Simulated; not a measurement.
A run. Input:

Input:
```yaml
crystal:
  lattice:
    - [3.3511998557, 0.0, 0.0]
    - [-1.6755999279, 2.9022242082, 0.0]
    - [0.0, 0.0, 32.0]
  periodic: [true, true, false]
  atoms:
    - { symbol: F, position: [0.6666666667, 0.3333333333, 0.457771] }
    - { symbol: Ca, position: [0.0, 0.0, 0.5] }
    - { symbol: F, position: [0.3333333333, 0.6666666667, 0.542229] }
kpoints:
  mp_grid: { grid: [12, 12, 1] }
hamiltonian:
  xc: r2scan
  dispersion: d4
  pseudopotentials: { kind: paw }
scf:
  occupations: { method: gaussian, width: 0.05 }
relax:
  f_tol: 0.02
  max_steps: 150
  cell: {}
output:
  eigenvalues: true
```

Output (shortened):

```
Pseudopotential: F, paw, valence charge 7
Pseudopotential: Ca, paw, valence charge 10
Functional definition: r2SCAN
Crystal: 3 atoms, lattice volume = 311.230 Å³
Basis set: ecut = 500 eV, 7821 PW (Γ), exchange–correlation on 100×100×960 points (64 copies of the dense FFT grid, shifted against one another)
Bands: 16, of which v1, the nominal top of the filled ones, is band 12 counted from 1 (11 counted from 0)
Symmetry: 12 space group operations
Space group: P-3m1 (ITA 164), of the structure as read, at distance tolerance 6.8e-5 Å
k-points: 19 of 144
SCF 1 converged in 6 iterations: F = -3446.739608 eV  dr2 = 9.99e-9
relax step   1: F+E_penalty+E_count = -3446.73960815 eV  Δ(F+E_penalty+E_count) = +0.000e0 eV  max|allowed force component| = 2.106e0 eV/Å  Δτ_max = 0.0000 Å  P = +0.415 N/m  Ω = 311.230 Å³  fix = [c, alpha, beta]  reactions: c +0.000 N/m  (6 SCF iters, dr2 …
Crystal: 3 atoms, lattice volume = 315.243 Å³
Basis set: ecut = 500 eV, 8001 PW (Γ), exchange–correlation on 100×100×960 points (64 copies of the dense FFT grid, shifted against one another)
SCF 2 converged in 6 iterations: F = -3447.324408 eV  dr2 = 2.96e-7
relax step   2: F+E_penalty+E_count = -3447.32440786 eV  Δ(F+E_penalty+E_count) = -5.848e-1 eV  max|allowed force component| = 8.087e-1 eV/Å  Δτ_max = 0.1955 Å  P = +2.252 N/m  Ω = 315.243 Å³  energy of the carried Pulay correction = -3.238e-4 eV  fix = [c, …
Crystal: 3 atoms, lattice volume = 333.822 Å³
Basis set: ecut = 500 eV, 8493 PW (Γ), exchange–correlation on 100×100×960 points (64 copies of the dense FFT grid, shifted against one another)
SCF 3 converged in 7 iterations: F = -3447.525950 eV  dr2 = 6.08e-9
relax step   3: F+E_penalty+E_count = -3447.52595024 eV  Δ(F+E_penalty+E_count) = -2.015e-1 eV  max|allowed force component| = 2.557e-2 eV/Å  Δτ_max = 0.1540 Å  P = +2.054 N/m  Ω = 333.822 Å³  energy of the carried Pulay correction = -1.738e-3 eV  fix = [c, …
Crystal: 3 atoms, lattice volume = 349.667 Å³
Basis set: ecut = 500 eV, 8961 PW (Γ), exchange–correlation on 100×100×960 points (64 copies of the dense FFT grid, shifted against one another)
SCF 4 converged in 7 iterations: F = -3447.564305 eV  dr2 = 1.65e-8
relax step   4: F+E_penalty+E_count = -3447.56430467 eV  Δ(F+E_penalty+E_count) = -3.835e-2 eV  max|allowed force component| = 2.784e-2 eV/Å  Δτ_max = 0.0506 Å  P = +0.544 N/m  Ω = 349.667 Å³  energy of the carried Pulay correction = -2.844e-3 eV  fix = [c, …
Crystal: 3 atoms, lattice volume = 354.988 Å³
Basis set: ecut = 500 eV, 9129 PW (Γ), exchange–correlation on 100×100×960 points (64 copies of the dense FFT grid, shifted against one another)
SCF 5 converged in 5 iterations: F = -3447.566241 eV  dr2 = 8.44e-8
relax step   5: F+E_penalty+E_count = -3447.56624127 eV  Δ(F+E_penalty+E_count) = -1.937e-3 eV  max|allowed force component| = 1.587e-2 eV/Å  Δτ_max = 0.0071 Å  P = -0.081 N/m  Ω = 354.988 Å³  energy of the carried Pulay correction = -3.197e-3 eV  fix = [c, …
Crystal: 3 atoms, lattice volume = 354.558 Å³
SCF 6 converged in 5 iterations: F = -3447.566325 eV  dr2 = 1.46e-9
relax step   6: F+E_penalty+E_count = -3447.56632468 eV  Δ(F+E_penalty+E_count) = -8.341e-5 eV  max|allowed force component| = 1.038e-3 eV/Å  Δτ_max = 0.0012 Å  P = -0.001 N/m  Ω = 354.558 Å³  energy of the carried Pulay correction = -3.169e-3 eV  fix = [c, …
Crystal: 3 atoms, lattice volume = 354.558 Å³
Basis set: ecut = 500 eV, 9129 PW (Γ), exchange–correlation on 108×108×960 points (64 copies of the dense FFT grid, shifted against one another)
Mixer restart at iter 8: flushing history
SCF 7 converged in 9 iterations: F = -3447.568847 eV  dr2 = 1.47e-14
relax step   7: F+E_penalty+E_count = -3447.56884686 eV  Δ(F+E_penalty+E_count) = -2.522e-3 eV  max|allowed force component| = 1.864e-3 eV/Å  Δτ_max = 0.0000 Å  P = -0.015 N/m  Ω = 354.558 Å³  fix = [c, alpha, beta]  reactions: c  0.000 N/m  stress off target …
SCF converged after 9 iterations
an eigenvalue changed by more than its tolerance at an iteration that met the thresholds in force, so the SCF went on 2 times, its first undamped step at …
Free energy (F): -3447.568847 eV
Harris-Foulkes:  -3447.568847 eV  (|F-HF|=3.64e-12)
Internal energy: -3447.568847 eV  (E = F + TS)
E sigma→0 (E₀):  -3447.568847 eV
Fermi energy:    -5.229522 eV
--- Per-component energies (eV) ---
  E_band       = -488.939925
  E_kinetic    = 696.621617
  E_local      = -34953.921934  (includes V_loc(G=0)·N_el)
  E_nonlocal   = 208.467777
  E_hartree    = 17079.984249
  E_xc         = -296.992381
  E_vxc        = -429.552915  (∫ρ·V_xc dr)
  E_paw        = -1269.887041  (= ΣΔE_a)
  E_vpaw       = -200.081029  (= ΣTr[D̂ρ^β])
  E_aug_tail   = 0.002119  (compensation charges beyond the density's cutoff)
  E_vtau       = 29.555944  (kinetic-family band-sum trace: ∫τ·v_τ [+ j·A + Jᵃ·Aᵃ] dr)
  E_ewald      = 15088.493869
  E_disp       = -0.053675  (pairwise vdW)
  E_core_change = -0.283448  (= ΣΔE_core)
  E_smearing   =  0.000000  (= −TS)
  E_closure    =  0.000000  (closes the sum)
  Σ components = -3447.568847   (vs F -3447.568847, Δ=0.00e0)
--- Forces (eV/Å), atoms counted from 1 ---
  atom   1  F      0.00000000     0.00000000     0.00186431
  atom   2  Ca     0.00000000     0.00000000     0.00000000
  atom   3  F      0.00000000     0.00000000    -0.00186431
  max |Σ_I F_I| component: 2.31e-18 eV/Å
--- 2D stress c σ (N/m, compression-positive) ---
       -0.015265       0.000000       0.000000
        0.000000      -0.015265       0.000000
        0.000000       0.000000       0.000000
  P = ½ c Tr σ = -0.0153 N/m
--- Band table (eV; the first three rows and the last of 19) ---
  k-point 0: bands = ["-46.2981", "-29.7153", "-29.6939", "-26.2978", "-26.2978", "-26.0873", "-10.6163", "-10.6163", "-10.4457", "-9.4668", "-9.4334", "-9.4334", "-1.1852 (-1.1851°)", "-0.2345 (-0.2361°)", "0.2217", "0.3436"]
  k-point 1: bands = ["-46.2946", "-29.7325", "-29.7042", "-26.3042", "-26.2598", "-26.1098", "-10.6079", "-10.5865", "-10.4354", "-9.4923", "-9.4547", "-9.4335", "-1.0479 (-1.0479°)", "-0.1492 (-0.1504°)", "0.3315", "0.4416"]
  k-point 2: bands = ["-46.2850", "-29.8332", "-29.6739", "-26.3219", "-26.2211", "-26.1104", "-10.5807", "-10.5027", "-10.4235", "-9.6145", "-9.5144", "-9.3620", "-0.6738 (-0.6738°)", "0.0875 (0.0870°)", "0.6576", "0.6930"]
  k-point 18: bands = ["-46.2390", "-29.9211", "-29.9211", "-26.4937", "-26.0290", "-26.0290", "-10.5005", "-10.3553", "-10.3553", "-9.5559", "-9.5406", "-9.5406", "0.6924", "0.9129", "0.9129", "2.6359"]
  ° read free of the cell's end (the report's vacuum.weakly_bound_levels)
--- Relaxed structure (6 steps of the walk, 6 accepted, 1 SCFs on fresh bases) ---
  F+E_penalty+E_count = -3447.56884686 eV   max|allowed force component| = 1.864e-3 eV/Å   (the final SCF, on the basis selected at the relaxed cell)
  cell:  # Å, volume = 354.5583 Å³
    - [3.5768728909585974, 3.081137691906244e-11, -1.6907793329807399e-81]
    - [-1.7884364455059822, 3.0976627896626256, 3.8957364520413276e-81]
    - [-1.6144945388524434e-80, 3.363320341051521e-80, 32.0]
  atoms:
    - { symbol: F, position: [0.6666666666666666, 0.33333333333333337, 0.4705339267033615] }
    - { symbol: Ca, position: [0.0, 0.0, 0.5] }
    - { symbol: F, position: [0.3333333333333333, 0.6666666666666667, 0.5294660732966384] }
```

Cost: around 80 core-seconds (rough) on shared cores.

The layer was typed in or built on a layer type; whether it exists free-standing was not checked. The cell was relaxed with r²SCAN+D4 under the symmetry of its start; its stability against distortions is not shown here.

Potentials: the later of the program's two PAW sets.

The program is a plane-wave DFT code.
